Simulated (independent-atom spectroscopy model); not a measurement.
Simulated ion backscattering from a thin film (Rutherford cross sections with L'Ecuyer screening, mean atomic weights, no energy loss or resonances); ideal resolution, and atoms about as light as the ion give no peak. Conditions: 2 MeV ⁴He ions, scattering angle 170°.

Task: Which composition gives this spectrum?

```
energy (keV)  relative intensity
        1592                68.1
        1722               100.0
        1784                76.7
```

In this model the signal per atom, relative to the largest, is 0.296 for the peak at 1592, 0.652 for the peak at 1722, 1.00 for the peak at 1784.

A. LaGa₃Pd
B. La₂Ga₁₂Pd
C. LaGa₃Pd₂
D. LaGa₆Pd

Result: C. Assignments: 1592 Ga, 1722 Pd, 1784 La. Intensity over signal per atom gives Ga 68.1/0.296 ≈ 230, Pd 100.0/0.652 ≈ 150, La 76.7/1.00 ≈ 77, in the ratio 3 : 2 : 1.
